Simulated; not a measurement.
In plane-wave PAW HSE06, LaOF in the tetragonal phase (P4/nmm; La on 2c, O on 2b, F on 2a) relaxes to a = 4.071 Å, c = 5.827 Å. O has 4 nearest neighbours from 2.39 Å (tetrahedral); F has 4 nearest neighbours from 2.63 Å (tetrahedral).

It is gapped at this level: 6.41 eV (indirect). The valence maximum lies on the A–Z line, 45 % of the way from A and the conduction minimum at M. Gap from HSE06 with spin–orbit coupling: 6.41 eV (at the special points and the edges found without it).

An equation-of-state fit gives a bulk modulus of 112 GPa. Bader charges are La +2.25, O -1.39, F -0.86 e.

The workflow started from a Materials Project entry (that database holds measured and hypothetical structures alike); the Crystallography Open Database copy checked does not list it. COD files the formula under space group No. 166. Whether it is the stable phase at ambient conditions was not checked. The HSE06 relaxation kept the symmetry of its start; whether a distortion lowers the energy is not shown. The hybrid was solved on a coarse mesh, the path and, where they were found, the r²SCAN edge points; its band edges are the extreme levels among these. Spin–orbit coupling is left out wherever it is not named.

Potentials: the later of the program's two PAW sets.
